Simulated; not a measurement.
A plane-wave DFT run (scalar-relativistic PAW potentials unless the input names others): input and command.

```yaml
crystal:
  lattice:
    - [-2.6368297398, 2.6368297398, 3.7425438598]
    - [2.6114615318, -2.6114615318, 3.7076197545]
    - [2.647970225, 2.622602017, -3.7250818071]
  atoms:
    - { symbol: Sr, position: [0.7485548742, 0.2518358636, 0.499733676] }
    - { symbol: Sr, position: [0.2488211982, 0.7521021876, 0.500266324] }
    - { symbol: H, position: [0.7772795945, 0.221913927, 0.0] }
    - { symbol: Rh, position: [0.0036490825, -0.003667533, 0.0] }
basis:
  ecutwfc: "33.1 Ry"
  xc_grid: 3
kpoints:
  mp_grid: { grid: [8, 8, 8] }
hamiltonian:
  xc: pbe
scf:
  occupations: { method: fermi_dirac, width: 0.001 }
output:
  forces: true
  eigenvalues: true
  stress: true
```

```bash
dft run input.yaml --threads 2 --pin off --max-ram 5120MiB --backend cpu --events-out ev --progress --plain --runs-dir out
```

Abridged log:
```
Pseudopotentials: kind: paw
Pseudopotential: Sr, paw, valence charge 10, recommended cutoff 420 eV (normal)
Pseudopotential: H, paw, valence charge 1, recommended cutoff 420 eV (normal)
Pseudopotential: Rh, paw, valence charge 17, recommended cutoff 420 eV (normal)
Functional definition: PBE
Crystal: 4 atoms, lattice volume = 103.039 Å³
Basis set: ecut = 450.34844237 eV, 2227 PW (Γ), exchange–correlation on 120×120×120 points (27 copies of the dense FFT grid, shifted against one another)
Bands: 23, of which v1, the nominal top of the filled ones, is band 19 counted from 1 (18 counted from 0)
Symmetry: 2 space group operations
Space group: Cm (ITA 8), of the structure as read, at distance tolerance 4.7e-5 Å
k-points: 150 of 512 (time reversal used)
Initial density: superposition of atomic densities (neutral atoms: chi_scale 0, normalization atom), corrected by the library's trained network
Initial wavefunctions: pseudopotential atomic-orbital guess
Functional: x = pbe(κ = 0.804, μ = 0.21951497), c = pbe(β = 0.06672455)
SCF iter   1: F=—  HF=-13508.274020 eV  |F-HF|=—  |Δ(HF+E_count)|=         —  Δρ=5.39e-3  dr2=1.73e-2  ethr=1.77e-3  ⟨swp⟩=7.9  Hψ=19985  notcnv=0
SCF iter   2: F=—  HF=-13508.275147 eV  |F-HF|=—  |Δ(HF+E_count)|=   1.13e-3  Δρ=2.30e-3  dr2=2.25e-3  ethr=4.55e-5  ⟨swp⟩=2.4  Hψ=6389  notcnv=0  defer=1
SCF iter   3: F=—  HF=-13508.275291 eV  |F-HF|=—  |Δ(HF+E_count)|=   1.44e-4  Δρ=1.01e-3  dr2=4.12e-4  ethr=5.92e-6  ⟨swp⟩=2.2  Hψ=5208  notcnv=0  defer=1
SCF iter   4: F=—  HF=-13508.275374 eV  |F-HF|=—  |Δ(HF+E_count)|=   8.31e-5  Δρ=1.70e-4  dr2=1.50e-5  ethr=1.08e-6  ⟨swp⟩=2.1  Hψ=5110  notcnv=0  defer=1
SCF iter   5: F=—  HF=-13508.275383 eV  |F-HF|=—  |Δ(HF+E_count)|=   8.70e-6  Δρ=2.99e-5  dr2=6.05e-7  ethr=3.94e-8  ⟨swp⟩=2.2  Hψ=5977  notcnv=0  defer=1
SCF iter   6: F=-13508.275383 eV  HF=-13508.275383 eV  |F-HF|=3.00e-8  |Δ(HF+E_count)|=   4.24e-7  Δρ=7.85e-6  dr2=7.29e-8  ethr=2.63e-10  ⟨swp⟩=6.8  Hψ=17384  notcnv=0
SCF 1 converged in 6 iterations: F = -13508.275383 eV  dr2 = 7.29e-8
SCF converged after 6 iterations
Free energy (F): -13508.275383 eV
Harris-Foulkes:  -13508.275383 eV  (|F-HF|=3.00e-8)
Internal energy: -13508.275373 eV  (E = F + TS)
E sigma→0 (E₀):  -13508.275378 eV
Entropy (-TS):   -0.000011 eV (-0.003 meV/atom)
Fermi energy:    8.205063 eV
--- Forces (eV/Å), atoms counted from 1 ---
  atom   1  Sr     0.00562506    -0.00383097    -0.00528672
  atom   2  Sr     0.00383097    -0.00562506    -0.00528672
  atom   3  H     -0.01741784     0.01741784     0.00033609
  atom   4  Rh     0.00793036    -0.00793036     0.00994140
--- Stress (GPa, compression-positive) ---
        0.004967       0.009386       0.004208
        0.009386       0.004967      -0.004208
        0.004207      -0.004207       0.048633
  P = ⅓ Tr σ = 0.0195 GPa (0.195 kbar)
```

Apart from outputs, empty bands and the relaxation, which only the reference makes, the input differs from a reference run on usual settings in basis.xc_grid: not typed → 3; basis.ecutwfc: 420 → "33.1 Ry"; scf.occupations.method: "gaussian" → "fermi_dirac"; scf.occupations.width: 0.01 → 0.001. The reference, at the same geometry, ended its own course with pressure 0.02 GPa, largest force 0.024 eV/Å, no gap on the mesh. This run converged in 6 SCF iterations with an energy at zero smearing 0.47 meV/atom below the reference's, pressure 0.02 GPa, largest force 0.025 eV/Å, no gap on the mesh. Its k mesh, for so narrow a smearing in a metal, is looser than usual, yet energy, pressure and forces hardly moved.

It took 9.5 s on 2 threads of Intel(R) Xeon(R) Platinum 8488C (Sapphire Rapids), with other jobs on the host, peak memory 0.68 GiB.